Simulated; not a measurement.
Clean, relaxed (001) surface of CoPtO₂, space group R-3m (No. 166) (top face towards +c; atoms held fixed, by place in the list: 1, 2):

```yaml
crystal:
  lattice:
    - [2.81018, 0.00000, 0.00000]
    - [-1.40509, 2.43369, 0.00000]
    - [0.00000, 0.00000, 22.89887]
  atoms:
    - { symbol: Pt, position: [0.66667, 0.33333, 0.37120] }
    - { symbol: O, position: [0.66667, 0.33333, 0.45794] }
    - { symbol: Co, position: [0.00000, 0.00000, 0.50135] }
    - { symbol: O, position: [0.33333, 0.66667, 0.54430] }
    - { symbol: Pt, position: [0.33333, 0.66667, 0.63400] }
```

Theory: DFT PBEsol, scalar-relativistic, plane waves, PAW. Settings: cutoff 420 eV, Γ-centred mesh 12×12×1 on the computed 5-atom cell, Gaussian smearing of 0.10 eV; no spin polarisation. A dipole correction removes the field between periodic images along c.

CH is adsorbed on the top face, one adsorbate per 6.8 Å², and relaxed from 3 starting sites (fractions of a and b). The adsorption energy is E(slab + adsorbate) − E(slab) − E(free adsorbate, spin-polarised where open-shell). Heights count from the highest slab atom after relaxation. Δφ is the top face's. Δp counts per cell along +c. Bonded neighbours lie within 1.25 times the sum of covalent radii (1.35 for H) and, on that scale, within 12 % of the closest. With the adsorbate the cell is lengthened along c to keep the vacuum.

```csv
start,ends at,E_ads (eV),height (Å),shortest contact,Δφ (eV),Δp (e·Å),whole?
"top (Pt) at (0.33, 0.67)","(0.33, 0.67), 1 bonded neighbour (Pt)",-5.20,1.82,C–Pt 1.82 Å,-3.19,+0.115,yes
"hollow (Pt-Pt-Pt) at (0.00, 0.00)","(0.00, 0.00), 3 bonded neighbours (Pt)",-6.48,1.12,C–Pt 1.97 Å,-3.01,+0.108,yes
"bridge (Pt-Pt) at (0.83, 0.67)","(0.00, 0.00), 3 bonded neighbours (Pt)",-6.48,1.12,C–Pt 1.97 Å,-3.01,+0.107,yes
```


Each end is the local minimum or symmetric point that its start leads to. The slab is only 5.9 Å thick, so the energies aren't converged with thickness.

For at least one of the starts the bottom face's work function also shifts by over 0.1 eV: the slab is too thin to screen the adsorbate, so the work functions aren't converged with thickness.

Spin polarisation was left out, and a magnetic state may lie lower.

Cost: 4 runs of about 28 core-minutes in all, on AMD EPYC (Zen 3) (shared hosts).